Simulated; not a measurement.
LaCl3 and its competing phases

The calculation used an electronic-structure code, DFT PBE, scalar-relativistic, plane waves, PAW. All cells share a 420 eV cutoff and Γ-centred k meshes spaced at most about 0.3 Å⁻¹ (about 0.25 or finer for metals, 2π included). No spin polarisation.

Energies over the elements count from the elements' standard structures at the same level (Cl₂ as a molecule), with no fitted energy shifts.

All energies are static (0 K, no zero-point motion).

The competitors are the elements and 2 reference phases of this chemical system (from databases or known types: LaCl, LaCl3), relaxed at the same level; other known phases may be missing.

The candidate was reached from: random cell.

```yaml
crystal:
  lattice:
    - [4.34323, 0.00000, 0.00000]
    - [-2.17161, 3.76134, 0.00000]
    - [0.00000, 0.00000, 10.26605]
  atoms:
    - { symbol: La, position: [0.00000, 0.00000, 0.50000] }
    - { symbol: Cl, position: [0.00000, 0.00000, 0.74965] }
    - { symbol: Cl, position: [0.00000, 0.00000, 0.25035] }
    - { symbol: Cl, position: [0.00000, 0.00000, 0.00000] }
```

Task: Is it stable, and against what?

Result: Not the lowest form: another structure of the same formula lies lower. Its formation energy is -0.656 eV/atom. The lowest competing phase at this composition is this:

| phase | space group | source | share of atoms | ΔE_f (eV/atom) |
| --- | --- | --- | --- | --- |
| LaCl3 | P6_3/m (No. 176) | Materials Project | 1.0000 | -2.461 |

The candidate lies 1.80 eV/atom above this phase (1.81 eV/atom from unrounded values). The candidate matches no cell in the subsets of the Crystallography Open Database and the Materials Project at hand. The margin is far too high for a likely synthesis.
